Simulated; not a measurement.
**Ag$_{2}$PbI$_{4}$: zone-centre modes**

Theory: DFT PBE, scalar-relativistic, plane waves, PAW. The runs took a 420 eV cutoff, a Γ-centred 6×6×6 mesh and Gaussian smearing (0.05 eV). Spin–orbit coupling is left out, which can shift energies with elements as heavy as these. No spin polarisation.

Zero of the scan (relaxed at this level; it needn't be the usual structure):

```
CELL_PARAMETERS angstrom
-3.17604 3.17604 6.20317
3.17604 -3.17604 6.20317
3.17604 3.17604 -6.20317
ATOMIC_POSITIONS crystal
Ag 0.25000 0.75000 0.50000
Ag 0.75000 0.25000 0.50000
Pb 0.50000 0.50000 0.00000
I 0.00000 0.50000 0.50000
I 0.24148 0.24148 0.00000
I 0.50000 0.00000 0.50000
I 0.75852 0.75852 0.00000
```

Harmonic modes by finite displacements of 0.02 Å, without the LO–TO term.

(1) At this geometry, is the structure stable against these modes?

(2) List the wavenumbers in cm⁻¹.

## Answers

(1) No: 2 modes are unstable, the strongest at 22i cm⁻¹.

(2) 22i, 22i, 0, 0, 0, 9, 9, 23, 23, 23, 42, 42, 51, 52, 57, 62, 62, 77, 77, 89, 90.

Cost: 1 run of about 9.5 core-minutes, on Arm Neoverse V2 (shared hosts).